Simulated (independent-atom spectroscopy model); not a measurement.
X-ray reflectivity of MoS₂ / InP

Calculated: specular X-ray reflectivity by Parratt recursion with Névot-Croce roughness and Henke factors; no beam divergence or background; θ is the grazing angle of incidence, not 2θ. Photon energy 10000 eV; layers from the top.

```
layer  density (g/cm³)  thickness (nm)  roughness of its top (nm)
 MoS₂             4.78            3.45                       0.55
  InP             4.81       substrate                       0.25
```

(θ (°), log₁₀ R): (0.100, -0.02), (0.150, -0.03), (0.200, -0.06), (0.250, -0.48), (0.300, -1.16), (0.350, -1.56), (0.400, -1.87), (0.450, -2.13), (0.500, -2.36), (0.550, -2.57), (0.600, -2.77), (0.650, -2.96), (0.700, -3.14), (0.750, -3.31), (0.800, -3.48), (0.850, -3.64), (0.900, -3.80), (0.950, -3.94), (1.000, -4.07), (1.050, -4.20), (1.100, -4.32), (1.150, -4.43), (1.200, -4.53), (1.250, -4.63), (1.300, -4.73), (1.350, -4.83), (1.400, -4.93), (1.450, -5.04), (1.500, -5.16), (1.550, -5.28), (1.600, -5.41), (1.650, -5.55), (1.700, -5.69), (1.750, -5.85), (1.800, -6.01), (1.850, -6.18), (1.900, -6.35), (1.950, -6.52), (2.000, -6.67), (2.050, -6.80), (2.100, -6.90), (2.150, -6.97), (2.200, -7.03), (2.250, -7.08), (2.300, -7.13), (2.350, -7.19), (2.400, -7.26), (2.450, -7.34), (2.500, -7.44), (2.550, -7.56), (2.600, -7.69), (2.650, -7.85), (2.700, -8.03), (2.750, -8.24), (2.800, -8.49), (2.850, -8.79)

The reflectivity stays below one half from 0.25° on. Away from its ends the grid shows no minima deeper than 0.02 in log₁₀ R, and log₁₀ R is -8.8 at 2.85°.
